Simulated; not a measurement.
input.yaml

```yaml
crystal:
  lattice:
    - [3.78283, 0.0, 0.0]
    - [0.0, 3.78283, 0.0]
    - [0.0, 0.0, 6.12312]
  atoms:
    - { symbol: Tl, position: [0.5, 0.0, 0.2539] }
    - { symbol: Tl, position: [0.0, 0.5, 0.7461] }
    - { symbol: F, position: [0.5, 0.0, 0.8574] }
    - { symbol: F, position: [0.0, 0.5, 0.1670973151] }
basis:
  ecutwfc: 420
kpoints:
  mp_grid: { grid: [6, 6, 4] }
hamiltonian:
  xc: pbe
scf:
  occupations: { method: gaussian, width: 0.02 }
output:
  forces: true
  stress: true
  eigenvalues: true
  populations: true
```

Run as
```bash
dft run input.yaml --threads 1 --pin off --max-ram 1331MiB --backend cpu --events-out ev --progress --plain --runs-dir out
```

The calculation used an electronic-structure code, DFT PBE, scalar-relativistic, plane waves, PAW.

Part of what the program printed, abridged (final results; tables in files aren't shown):

```
SCF 1 converged in 8 iterations: F = -24506.344812 eV  dr2 = 8.05e-9
SCF converged after 8 iterations
Free energy (F): -24506.344812 eV
Harris-Foulkes:  -24506.344812 eV  (|F-HF|=3.03e-9)
Internal energy: -24506.344812 eV  (E = F + TS)
E sigma→0 (E₀):  -24506.344812 eV
Fermi energy:    6.338887 eV
--- Per-component energies (eV) ---
  E_band       = -103.322286
  E_kinetic    = 1076.536618
  E_local      = -3214.805842  (includes V_loc(G=0)·N_el)
  E_nonlocal   = 782.821333
  E_hartree    = 1206.500790
  E_xc         = -622.035135
  E_vxc        = -489.233887  (∫ρ·V_xc dr)
  E_paw        = -20725.523309  (= ΣΔE_a)
  E_vpaw       = -671.643690  (= ΣTr[D̂ρ^β])
  E_aug_tail   = 0.004142  (compensation charges beyond the density's cutoff)
  E_ewald      = -3009.843407
  E_smearing   =  0.000000  (= −TS)
--- Forces (eV/Å), atoms counted from 1 ---
  atom   1  Tl     0.00000000     0.00000000     0.25440452
  atom   2  Tl     0.00000000     0.00000000     0.10007220
  atom   3  F      0.00000000     0.00000000    -0.13978602
  atom   4  F      0.00000000     0.00000000    -0.21463562
--- Stress (GPa, compression-positive) ---
        1.640522       0.000000       0.000000
        0.000000       1.640522       0.000000
        0.000000       0.000000       1.434391
  P = ⅓ Tr σ = 1.5718 GPa (15.718 kbar)
--- Band table (eV; the first three rows and the last of 30) ---
  k-point 0: bands = ["-15.9621", "-15.6712", "-4.3543", "-4.1992", "-4.1454", "-4.1454", "-4.0972", "-4.0672", "-3.9177", "-3.8556", "-3.8556", "-3.8133", "0.4495", "1.0249", "2.0595", "2.3909", "2.3909", "2.8611", "2.8611", "4.4097", "8.7692", "13.0332", "13.0332", "14.4116"]
  k-point 1: bands = ["-15.9606", "-15.6711", "-4.3523", "-4.2228", "-4.1347", "-4.1347", "-4.0992", "-4.0664", "-3.9199", "-3.8690", "-3.8690", "-3.8141", "0.0659", "1.3505", "2.3859", "2.4112", "2.4112", "2.8518", "2.8518", "4.2624", "9.0337", "13.0126", "13.0167", "13.0167"]
  k-point 2: bands = ["-15.9590", "-15.6710", "-4.3503", "-4.2451", "-4.1229", "-4.1229", "-4.1013", "-4.0656", "-3.9236", "-3.8836", "-3.8836", "-3.8149", "-0.1431", "1.4396", "2.4328", "2.4328", "2.8416", "2.8416", "2.9195", "3.9586", "9.5209", "11.7440", "12.9994", "12.9994"]
  k-point 29: bands = ["-15.8887", "-15.6491", "-4.2085", "-4.2085", "-4.1852", "-4.1159", "-4.0057", "-3.9693", "-3.9693", "-3.8428", "-3.8333", "-3.7542", "1.7331", "1.7665", "1.7665", "1.9051", "2.4019", "2.4019", "4.2162", "4.4100", "9.0780", "9.0780", "11.1356", "11.1378"]
--- Löwdin populations: 4 sites ---
  site symbol q [e]
     0     Tl     12.4802
     1     Tl     12.4727
     2      F      7.4886
     3      F      7.4959
  spilling = 0.001565 (of n_electrons = 40.000000)
```

The calculation finished and met its thresholds.

Spin–orbit coupling is left out, which can shift energies with elements as heavy as these.

Time and hardware: the PBE single point behind this (4 atoms in its input) took 9.5 s of wall time on one thread (processor not recorded). The program was a development build.
